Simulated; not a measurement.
NaHO:
```
CELL_PARAMETERS angstrom
      3.43687     0.00000     0.00000
      0.00000     3.42262     0.00000
     -1.71096     0.00000     5.79235
ATOMIC_POSITIONS crystal
  Na 0.66355 0.25000 0.82645
  Na 0.33645 0.75000 0.17355
  H  0.94805 0.25000 0.39691
  H  0.05195 0.75000 0.60309
  O  0.13583 0.75000 0.77060
  O  0.86417 0.25000 0.22940
```

Relaxed with PBE.

Q: Which orbitals make up the states near the band edges in plane-wave PAW PBE?

A: Top 1 eV of the valence band: O 2p 97 %. Bottom 1 eV of the conduction band: Na 3s 50 %, O 2s 17 %, H 1s 15 %, O 2p 13 %. Projections are on Löwdin-orthogonalised atomic valence shells; empty p or d shells of many metals are not among them.

Q: Tabulate the density of states.

A: States/eV per cell of 6 atoms, in 0.25 eV bins, energy from the valence-band maximum.

```
E (eV)  total  O 2p  Na 3s  H 1s
------  -----  ----  -----  ----
-5.45    0.00  0.00   0.00  0.00
-5.20    0.38  0.24   0.01  0.08
-4.95    1.85  1.20   0.06  0.36
-4.70    3.50  2.34   0.06  0.60
-4.45    3.33  2.34   0.09  0.49
-4.20    3.90  2.85   0.14  0.50
-3.95    2.92  2.21   0.06  0.34
-3.70    0.11  0.09   0.00  0.01
-3.45    0.00  0.00   0.00  0.00
-3.20    0.00  0.00   0.00  0.00
-2.95    0.00  0.00   0.00  0.00
-2.70    0.00  0.00   0.00  0.00
-2.45    0.00  0.00   0.00  0.00
-2.20    0.00  0.00   0.00  0.00
-1.95    0.00  0.00   0.00  0.00
-1.70    0.23  0.19   0.04  0.00
-1.45    2.33  2.03   0.26  0.01
-1.20    6.82  6.24   0.41  0.02
-0.95    4.54  4.22   0.20  0.01
-0.70    5.14  4.89   0.12  0.01
-0.45    5.78  5.61   0.06  0.01
-0.20    6.78  6.67   0.02  0.00
0.05     0.37  0.37   0.00  0.00
0.30     0.00  0.00   0.00  0.00
0.55     0.00  0.00   0.00  0.00
0.80     0.00  0.00   0.00  0.00
1.05     0.00  0.00   0.00  0.00
1.30     0.00  0.00   0.00  0.00
1.55     0.00  0.00   0.00  0.00
1.80     0.00  0.00   0.00  0.00
2.05     0.00  0.00   0.00  0.00
2.30     0.00  0.00   0.00  0.00
2.55     0.00  0.00   0.00  0.00
2.80     0.00  0.00   0.00  0.00
3.05     0.07  0.01   0.04  0.01
3.30     0.14  0.02   0.07  0.02
3.55     0.22  0.03   0.11  0.03
3.80     0.33  0.05   0.16  0.05
4.05     0.43  0.08   0.20  0.07
4.30     0.47  0.09   0.21  0.09
4.55     0.51  0.10   0.21  0.11
4.80     0.55  0.11   0.22  0.13
5.05     0.59  0.12   0.22  0.15
5.30     0.63  0.12   0.21  0.18
5.55     0.67  0.13   0.20  0.21
5.80     0.78  0.14   0.19  0.27
6.05     0.66  0.12   0.16  0.23
6.30     0.65  0.10   0.17  0.21
6.55     0.72  0.10   0.21  0.21
6.80     1.06  0.12   0.34  0.23
7.05     1.16  0.12   0.40  0.25
7.30     1.23  0.12   0.43  0.25
7.55     1.39  0.12   0.52  0.25
```

Space group P2_1/m. The first step of the workflow began from a Materials Project structure, measured or hypothetical; the Crystallography Open Database files this formula in space group No. 11, but the cells were not matched. Its standing as an ambient phase is unchecked. The cell was relaxed with PBE under the symmetry of its start; its stability against distortions is not shown here.

Potentials: the later of the program's two PAW sets.
